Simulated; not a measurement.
**NaSb and its competing phases**

Theory: DFT PBE, scalar-relativistic, plane waves, PAW. Settings: cutoff 420 eV, Γ-centred meshes spaced at most about 0.3 Å⁻¹, and about 0.25 Å⁻¹ or finer for metals (2π included), Gaussian smearing. No spin polarisation.

Formation energies are uncorrected and refer to the elements' standard structures at the same level.

Temperature and zero-point effects are left out. These runs have no spin–orbit coupling, which can matter for Sb.

The competitors are the elements and 2 reference phases of this chemical system (from databases or known types: Na3Sb, NaSb), relaxed at the same level; other known phases may be missing.

The candidate was reached from: close-packed metal layers stacked ABAC.

```yaml
crystal:
  lattice:
    - [5.27077, 0.00000, 0.00000]
    - [-2.63538, 4.56462, 0.00000]
    - [0.00000, 0.00000, 10.28837]
  atoms:
    - { symbol: Na, position: [0.00000, 0.00000, 0.00000] }
    - { symbol: Na, position: [0.33333, 0.66667, 0.25000] }
    - { symbol: Na, position: [0.00000, 0.00000, 0.50000] }
    - { symbol: Na, position: [0.66667, 0.33333, 0.75000] }
    - { symbol: Sb, position: [0.66667, 0.33333, 0.11349] }
    - { symbol: Sb, position: [0.66667, 0.33333, 0.38651] }
    - { symbol: Sb, position: [0.33333, 0.66667, 0.61349] }
    - { symbol: Sb, position: [0.33333, 0.66667, 0.88651] }
```

Problem. Is it stable, and against what?

Solution. Not the lowest form: another structure of the same formula lies lower. Its formation energy is -0.211 eV/atom. The lowest competing phase at this composition is this:

| phase | space group | source | share of atoms | ΔE_f (eV/atom) |
| --- | --- | --- | --- | --- |
| NaSb | P2_1/c (No. 14) | Materials Project | 1.0000 | -0.337 |

The candidate lies 126 meV/atom above this phase. The candidate matches no cell in the subsets of the Crystallography Open Database and the Materials Project at hand. It is metastable at best. Whether it is a true minimum wasn't tested by phonons. It holds Sb–Sb pairs (shortest 2.81 Å).
